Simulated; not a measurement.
TiGa₂: start and end of a relaxation

Recipe of this trial structure of TiGa₂: random cell by space group and Wyckoff sites (Pmmm, No. 47). The dimensions are guesses.

start.cif

```cif
data_structure
_symmetry_space_group_name_H-M 'P 1'
_symmetry_Int_Tables_number 1
_cell_length_a 2.9583
_cell_length_b 4.4694
_cell_length_c 4.7826
_cell_angle_alpha 90.000
_cell_angle_beta 90.000
_cell_angle_gamma 90.000
_cell_volume 63.23
loop_
_atom_site_label
_atom_site_type_symbol
_atom_site_fract_x
_atom_site_fract_y
_atom_site_fract_z
_atom_site_occupancy
Ti1 Ti 0.00000 0.50000 0.00000 1
Ga1 Ga 0.50000 0.22068 0.50000 1
Ga2 Ga 0.50000 0.77932 0.50000 1
```

Theory: DFT PBE, scalar-relativistic, plane waves, PAW. Cutoff 420 eV, Gaussian smearing, Γ-centred meshes. Cell and atoms relax first on a coarse mesh and then on a finer one. In between, the cell is made exact in the group found at 0.06 Å. In metals the finer mesh still leaves noise of several meV/atom or more. The steps can't lower the symmetry of their start. No spin polarisation in the relaxation; trial moments died out in a coarse test.

end.cif

```cif
data_structure
_symmetry_space_group_name_H-M 'P 1'
_symmetry_Int_Tables_number 1
_cell_length_a 2.8029
_cell_length_b 2.8029
_cell_length_c 6.5241
_cell_angle_alpha 90.000
_cell_angle_beta 90.000
_cell_angle_gamma 90.000
_cell_volume 51.26
loop_
_atom_site_label
_atom_site_type_symbol
_atom_site_fract_x
_atom_site_fract_y
_atom_site_fract_z
_atom_site_occupancy
Ti1 Ti 0.00000 0.00000 0.50000 1
Ga1 Ga 0.50000 0.50000 0.19464 1
Ga2 Ga 0.50000 0.50000 0.80536 1
```

The symmetry goes from Pmmm (No. 47) to P4/mmm (No. 123). The volume per atom shrinks by 18.9 %, from 21.1 to 17.1 Å³. The shortest distance goes from 1.97 Å (Ga–Ga) to 2.54 Å (Ga–Ga). The energy falls by about 1.1 eV/atom (the start's value is from the coarse mesh). The end is written in a standard setting, so origin, axes and order of atoms can differ from the start's.

For TiGa₂, the volume per atom is 17.09 Å³ and the density is 6.07 g/cm³. The energy over the elements is −0.30 eV/atom and the gap on the 16×16×8 mesh of the 3-atom cell is 0 eV (a metal).

The zero of energy is the elements' standard structures at the same level; no fitted shifts are applied. A negative formation energy is needed for stability but isn't enough: competing phases decide.

The last run used Gaussian smearing of 0.10 eV. Symmetry constrained the relaxation, so the result can be a saddle point. In all, the 4 runs took 78 s on 1 thread of Intel(R) Xeon(R) 6975P-C (Granite Rapids) (shared host).
